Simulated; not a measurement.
## La2NiO4

Computed with an electronic-structure code (plane waves, PAW, 420 eV cutoff): PBE+U (U_eff = 6.2 eV on Ni 3d), scalar-relativistic, collinear spin, 10×10×10 k-mesh, Gaussian smearing of 0.05 eV. The datasets are the program's generated set soft_2.

```xyz
7
Lattice="-1.9710 1.9710 6.2637 1.9710 -1.9710 6.2637 1.9710 1.9710 -6.2637" Properties=species:S:1:pos:R:3 pbc="T T T"
La    0.0000    0.0000    4.5526
La    0.0000    0.0000    7.9748
Ni    0.0000    0.0000    0.0000
O     0.0000    1.9710    0.0000
O     1.9710    0.0000    0.0000
O     0.0000    0.0000    2.2513
O     0.0000    0.0000   10.2761
```

The chain of runs began from a cell as deposited in COD, expanded in volume.

Magnetic state: ferromagnetic, site spin moments Ni 1.68; O 0.07 μB.

The run above is the reference. The same cell was run again with other input settings; several of them aren't fit for production, so the rows show the settings' effect and aren't properties of the material.

| keys changed | outcome | ΔE (meV/atom) | P (GPa) | gap on the mesh (eV) | cell moment (μB) | largest force component (eV/Å) | SCF iterations | rough core-seconds | new warnings |
| --- | --- | --- | --- | --- | --- | --- | --- | --- | --- |
| none (reference) | converged | 0.0 | 0.0 | 0.54 | 2.00 | 0.006 | – | – | – |
| kpoints.mp_grid.shift: [0.5, 0.5, 0.5]; scf.occupations.width: 0.05 → 0.15 | converged | 0.0 | 0.0 | 0.56 | 2.00 | 0.006 | 23 | 290 | – |
| scf.occupations.width: 0.05 → null; scf.occupations.method: "gaussian" → "tetrahedron"; hamiltonian.dispersion: "d4" | converged | – | -3.0 | 0.54 | 2.00 | 0.030 | 20 | 300 | band table not solved further; tetrahedron derivatives may miss energy slope |
| kpoints.mp_grid.grid: [10, 10, 10] → [7, 7, 7]; crystal.symmetry: {"detect": false} | converged | 0.0 | 0.0 | 0.76 | 2.00 | 0.006 | 22 | 1000 | – |
| scf.occupations.method: "gaussian" → "cold"; scf.occupations.width: 0.05 → 0.005 | converged | 0.0 | 0.0 | 0.54 | 2.00 | 0.006 | 23 | 260 | – |

ΔE is the energy with the smearing extrapolated to zero. It is left out where the change alters the Hamiltonian or the spin treatment. The varied runs start from atomic densities (corrected by the program's trained start where that serves), with the default search for lower states unless a row changes it, while the reference went on from a saved state, so a magnet may end in another state whatever the setting.

(1) What happens with these changes: hamiltonian.xc: "pbe" → "r2scan"; scf.mixing.preconditioner: "kerker"; scf.eigensolver.kind: "davidson"; basis.precision: "f64"?

(2) What happens with these changes: hamiltonian.xc: "pbe" → "pbesol"; hamiltonian.hubbard: {"sites": [{"species": "Ni", "l": "d", "u_eff": 6.2}]} → {"sites": [{"species": "La", "l": "f", "u_eff": 6.0}], "double_counting": "fll"}?

Answers:

(1) outcome converged, P (GPa) -2.4, gap on the mesh (eV) 1.02, cell moment (μB) 2.00, largest force component (eV/Å) 0.113, SCF iterations 24, rough core-seconds 600, new warnings cutoff below recommended.

(2) outcome converged, P (GPa) -6.9, gap on the mesh (eV) metal, cell moment (μB) 1.26, largest force component (eV/Å) 0.280, SCF iterations 20, rough core-seconds 200, new warnings filled band counts differ across k points.

The pair part of a dispersion correction pulls inward (a three-body part mostly pushes out), and in metals and ionic crystals with large ions it often overbinds.

1 further run (cut off, refused for memory, with changed atoms or starts, or in doubt) is left out.

Of the reference: Open d and f shells can converge to several self-consistent states; this is the one that the run reached. For elements this heavy, spin–orbit coupling would shift levels and gaps; it isn't included here. Site moments are of spin, integrated over atomic spheres. No antiparallel order was tried.

Hardware used for the timed run behind this: 4 threads of AMD EPYC (Zen 3). The host was shared, and the program was a development build.
